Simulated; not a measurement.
**Relaxing Nb₃Au₂**

Computed with an electronic-structure code, DFT PBEsol, scalar-relativistic, plane waves, PAW. Run with 420 eV cutoff, 10×10×4 k-mesh, Gaussian smearing of 0.10 eV, no spin polarisation.

What was changed: biaxial strain in the a-b plane, c and atoms relaxed: -4.0 %.

Spin–orbit coupling is left out, which can shift energies with elements as heavy as these.

Command:

```bash
dft run input.yaml --threads 1 --pin off --max-ram 2560MiB --backend cpu --events-out ev --progress --plain --runs-dir out
```

Input:

```yaml
crystal:
  lattice:
    - [3.2408457509, 0.0, 0.0]
    - [0.0, 3.2408457509, 0.0]
    - [0.0, 0.0, 15.5010746304]
  atoms:
    - { symbol: Nb, position: [0.0, 0.0, 0.4011867405] }
    - { symbol: Nb, position: [0.5, 0.5, 0.0988132595] }
    - { symbol: Nb, position: [0.0, 0.0, 0.0] }
    - { symbol: Nb, position: [0.5, 0.5, 0.9011867405] }
    - { symbol: Nb, position: [0.0, 0.0, 0.5988132595] }
    - { symbol: Nb, position: [0.5, 0.5, 0.5] }
    - { symbol: Au, position: [0.0, 0.0, 0.1988356668] }
    - { symbol: Au, position: [0.5, 0.5, 0.3011643332] }
    - { symbol: Au, position: [0.5, 0.5, 0.6988356668] }
    - { symbol: Au, position: [0.0, 0.0, 0.8011643332] }
basis:
  ecutwfc: 420
kpoints:
  mp_grid: { grid: [10, 10, 4] }
hamiltonian:
  xc: pbesol
scf:
  occupations: { method: gaussian, width: 0.1 }
output:
  forces: true
  stress: true
  eigenvalues: true
  write_density: true
  write_potential: true
  elf: true
  volumetric_format: npy
relax:
  adjacent_minimum: "off"
  f_tol: 0.008
  max_steps: 40
  cell: { stress_tol: 0.015, fix: [a, b, gamma] }
```

F is the free energy. Steps run on the plane waves of an earlier cell, but the last one, and at times one on the way, on a freshly chosen basis, so a repeated geometry can differ a little in energy. The held parts of the cell keep their stress, so P needn't end at zero.

Steps:

| step | F − F(1) (eV) | largest force component (eV/Å) | V (Å³/atom) | P (GPa) |
| --- | --- | --- | --- | --- |
| 1 | 0.0000 | 0.152 | 16.281 | 13.04 |
| 2 | -0.0290 | 0.201 | 17.075 | 2.97 |
| 3 | -0.0902 | 0.028 | 16.755 | 6.72 |
| 4 | -0.0912 | 0.002 | 16.707 | 7.32 |
| 5 | -0.0912 | 0.000 | 16.712 | 7.26 |
| 6 | -0.0923 | 0.000 | 16.712 | 7.26 |

Relaxed structure:

```yaml
crystal:
  lattice:
    - [3.24085, 0.00000, 0.00000]
    - [0.00000, 3.24085, 0.00000]
    - [0.00000, 0.00000, 15.91148]
  atoms:
    - { symbol: Nb, position: [0.00000, 0.00000, 0.40277] }
    - { symbol: Nb, position: [0.50000, 0.50000, 0.09723] }
    - { symbol: Nb, position: [0.00000, 0.00000, 0.00000] }
    - { symbol: Nb, position: [0.50000, 0.50000, 0.90277] }
    - { symbol: Nb, position: [0.00000, 0.00000, 0.59723] }
    - { symbol: Nb, position: [0.50000, 0.50000, 0.50000] }
    - { symbol: Au, position: [0.00000, 0.00000, 0.19771] }
    - { symbol: Au, position: [0.50000, 0.50000, 0.30229] }
    - { symbol: Au, position: [0.50000, 0.50000, 0.69771] }
    - { symbol: Au, position: [0.00000, 0.00000, 0.80229] }
```

Symmetry: I4/mmm, No. 139, tetragonal system. Conventional cell: a = 3.241 Å, b = 3.241 Å, c = 15.911 Å, α = 90.00°, β = 90.00°, γ = 90.00°. Nb (site symmetry 4mm) is surrounded by 5 Nb at 2.76 to 3.09 Å and 4 Au at 2.79 Å. Nb (site symmetry 4/mmm) is surrounded by 8 Nb at 2.76 Å and 2 Au at 3.15 Å. Au (site symmetry 4mm) has 5 Nb at 2.79 to 3.15 Å and 4 Au at 2.83 Å as nearest neighbours.

The run converged. The run took 6.5 min on 1 thread of Arm Neoverse V1 (shared host), peak memory 0.87 GiB.